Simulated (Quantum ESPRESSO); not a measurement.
Field gradients of YSF from the PAW reconstruction of the field gradient on a scalar-relativistic PBE ground state (a modified build of Quantum ESPRESSO, JTH datasets). The input of pw.x:

```
&CONTROL
  calculation = 'scf'
  prefix = 'x'
  pseudo_dir = './pseudo'
  outdir = './out'
  tprnfor = .true.
/
&SYSTEM
  ibrav = 0
  nat = 6
  ntyp = 3
  ecutwfc = 45
  ecutrho = 180
  occupations = 'fixed'
  nbnd = 28
/
&ELECTRONS
  conv_thr = 1e-11
/
ATOMIC_SPECIES
Y 88.906 Y.GGA_PBE-JTH.UPF
S 32.060 S.GGA_PBE-JTH.UPF
F 18.998 F.GGA_PBE-JTH.UPF
CELL_PARAMETERS angstrom
    3.772990000000     0.000000000000     0.000000000000
    0.000000000000     3.772990000000     0.000000000000
    0.000000000000     0.000000000000     6.826670000000
ATOMIC_POSITIONS crystal
Y      0.000000000000     0.500000000000     0.227230000000
Y      0.500000000000     0.000000000000     0.772770000000
S      0.000000000000     0.500000000000     0.645570000000
S      0.500000000000     0.000000000000     0.354430000000
F      0.000000000000     0.000000000000     0.000000000000
F      0.500000000000     0.500000000000     0.000000000000
K_POINTS automatic
6 6 4 0 0 0
```
Geometry: a computed entry of the Materials Project; it was not checked against measured cells. It is YSF in P4/nmm; whether this form has been observed was not checked. Stability against distortions was not tested. Forces on the atoms reach 0.13 eV/Å at this level. The run has no spin polarisation.

Vzz is the sum of three terms, each taken along its main axis: the smooth valence density, the ions (nucleus and frozen core) with the augmentation charges of all other spheres, and the all-electron minus smooth density in the atom's own sphere. The split hangs on the datasets.  Cores are frozen. Against all-electron runs on small test molecules, this scheme's |Vzz| missed by −3 % on S, −6 to +4 % (−29 % in KF) on F. Y had no test against all-electron runs.

| site | smooth valence density | ions and other spheres | own sphere | Vzz (a.u.) |
|---|---|---|---|---|
| Y (atoms 1, 2) | 0.016 | -0.017 | ? | ? |
| S (atoms 3, 4) | -0.057 | 0.039 | ? | ? |
| F (atoms 5, 6) | 0.102 | -0.068 | ? | ? |

Problem. What belongs in the gaps?

Solution. 
- Y (atoms 1, 2), own sphere: 0.224
- Y (atoms 1, 2), Vzz (a.u.): 0.222
- S (atoms 3, 4), own sphere: -0.267
- S (atoms 3, 4), Vzz (a.u.): -0.285
- F (atoms 5, 6), own sphere: 0.159
- F (atoms 5, 6), Vzz (a.u.): 0.192
